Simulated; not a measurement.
LaAlO3 in space group R-3c (No. 167; La on 6a, Al on 6b, O on 18e) under volume change, LDA in a plane-wave PAW code, shape and atoms relaxed at each volume.

| V (Å³/atom) | E − E(relaxed) (meV/atom) | P (GPa) | gap on the k-mesh (eV) |
|---|---|---|---|
| 9.551 | 65.7 | 24.23 | 3.61 |
| 9.865 | 27.6 | 14.81 | 3.72 |
| 10.180 | 6.5 | 6.82 | 3.82 |
| 10.495 | 0.0 | 0.00 | 3.90 |
| 10.810 | 5.8 | -5.82 | 3.95 |
| 11.125 | 22.3 | -10.79 | 3.99 |
| 11.440 | 47.8 | -15.03 | 4.02 |

Problem. What does a third-order Birch–Murnaghan fit give for V₀, B₀ and B′?

Solution. V₀ = 10.49 Å³/atom, B₀ = 210 GPa, B′ = 4.3.

Problem. How does the gap respond to pressure near equilibrium?

Solution. dE_g/d ln V ≈ 2.2 eV, so dE_g/dP = −(dE_g/d ln V)/B₀ ≈ -10 meV/GPa (for the gap sampled on this mesh).

The LDA relaxation kept the symmetry of its start; phonons on a q-mesh show weakly imaginary modes. Scalar-relativistic: spin–orbit coupling is off unless named, which matters more the heavier the elements.

Potentials: the later of the program's two PAW sets.
